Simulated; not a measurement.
The relaxed structure here is a generated cell of La: the first start was made by placing the elements on the sites of a structure type, and the end was not matched to a known phase here, so it may be hypothetical. Known forms of La include space group No. 194.

The end point of a relaxation of La. Space group I4₁/amd (No. 141), AFLOW prototype A_tI4_141_a (A5, as in Sn). Method: r2SCAN (plane waves to 500 eV, PAW, scalar-relativistic).

```xyz
2
Lattice="-3.0678 3.0678 1.8622 3.0678 -3.0678 1.8622 3.0678 3.0678 -1.8622" Properties=species:S:1:pos:R:3 pbc="T T T"
La     0.0000     3.0678     0.9311
La     0.0000     0.0000     0.0000
```

For La, the volume per atom is 35.05 Å³ and the density is 6.58 g/cm³. The band gap is zero (metallic). The density of states at the Fermi level is about 1.3 states/eV/atom (0.05 eV Fermi–Dirac broadening, 15×15×15 k-mesh) and the shortest distances is La–La 3.21 Å. The k-mesh comes out as 15×15×15.

No spin polarisation in the result.

The run could not lose the symmetry of its start: the end is stationary, and may be a saddle point rather than a minimum.

All atoms sit on sites fixed by symmetry, so only the cell could relax.
